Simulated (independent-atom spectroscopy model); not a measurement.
Simulated: specular X-ray reflectivity by Parratt recursion with Névot-Croce roughness and Henke factors; no beam divergence or background; θ is the grazing angle of incidence, not 2θ. Photon energy 10000 eV (λ = 1.2398 Å).

Problem. A film of InP lies on Si (density 2.33 g/cm³, roughness 0.74 nm). What thickness, density and surface roughness give this curve?

```
θ (°)  log₁₀ R
  0.1    -0.02
 0.15    -0.04
  0.2    -0.14
 0.25    -0.44
  0.3    -1.21
 0.35    -2.15
  0.4    -1.88
 0.45    -2.02
  0.5    -2.54
 0.55    -3.22
  0.6    -2.95
 0.65    -2.88
  0.7    -3.15
 0.75    -3.75
  0.8    -3.99
 0.85    -3.70
  0.9    -3.73
 0.95    -4.06
    1    -4.66
 1.05    -4.65
  1.1    -4.44
 1.15    -4.52
  1.2    -4.90
 1.25    -5.44
  1.3    -5.33
 1.35    -5.18
  1.4    -5.31
 1.45    -5.72
  1.5    -6.19
 1.55    -6.05
  1.6    -5.95
 1.65    -6.12
  1.7    -6.55
 1.75    -6.95
  1.8    -6.81
 1.85    -6.77
  1.9    -6.98
 1.95    -7.41
    2    -7.74
 2.05    -7.64
```

Solution. The curve was made with thickness 14.4 nm, density 4.6 g/cm³ and roughness 0.69 nm. In a fit the fringe spacing fixes the thickness, the fringe contrast, and the critical angle where the film's is the higher one, the density, and the decay at high angle the roughness. Three successive clear minima on this grid, from 1.5° to 2°, give λ/(2Δsin θ) ≈ 14 nm without a refraction correction.
